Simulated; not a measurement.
# AcS in the rocksalt structure

Method: PBEsol, scalar-relativistic; no spin polarisation; PAW, 600 eV, 10×10×10 k-mesh, Gaussian smearing of 0.05 eV. The datasets are the program's generated set soft_2.

```cif
data_structure
_symmetry_space_group_name_H-M 'P 1'
_symmetry_Int_Tables_number 1
_cell_length_a 4.2530
_cell_length_b 4.2530
_cell_length_c 4.2530
_cell_angle_alpha 60.000
_cell_angle_beta 60.000
_cell_angle_gamma 60.000
_cell_volume 54.40
loop_
_atom_site_label
_atom_site_type_symbol
_atom_site_fract_x
_atom_site_fract_y
_atom_site_fract_z
_atom_site_occupancy
Ac1 Ac 0.50000 0.50000 0.50000 1
S1 S 0.00000 0.00000 0.00000 1
```

The cell came from substitution into a structure type; whether the compound takes it is for experiment to say.

The cell above was scaled in volume, its shape and atoms being fixed by the lattice's symmetry. Energies are counted from the cell above.

Cell and atoms are those of this level's equilibrium.

```
V (Å³/atom)  ΔE (meV/atom)  P (GPa)
      26.11           12.2      3.7
      26.65              ?        ?
      27.20            0.0      0.0
      27.74            2.7     -1.6
      28.29           10.5     -3.0
```

(1) Fill in the withheld row.

(2) What do the points give for the equilibrium volume, the bulk modulus and its pressure derivative (third-order Birch–Murnaghan)?

Answers:

(1) ΔE (meV/atom): 2.9, P (GPa): 1.8.

(2) V0 = 27.20 Å³/atom, B0 = 83 GPa, B0′ = 4.7.

B0·V0 = 83.1 GPa × 27.20 Å³ = 14.11 eV/atom sets the scale: near the minimum ΔE ≈ ½ B0 V0 x², with x = V/V0 − 1, and a pressure of 0.8 GPa squeezes the volume by about 1 %. At the ends of the curve: x = −4.0 % predicts 11.3 meV/atom and the run gives 12.2; x = +4.0 % predicts 11.3 meV/atom and the run gives 10.5. The curve is steeper than the parabola on the compressed side and flatter on the expanded side: the bulk modulus rises with pressure.

These numbers lack spin–orbit coupling. The cell is a metal with an odd number of electrons, and spin polarisation wasn't tried.

Time and hardware: 5 of the runs behind this (PBEsol single point; inputs of 2 atoms) took 2.4 to 7 s of wall time each (median 2.6 s), on 4 threads (processor not recorded). The program was a development build.
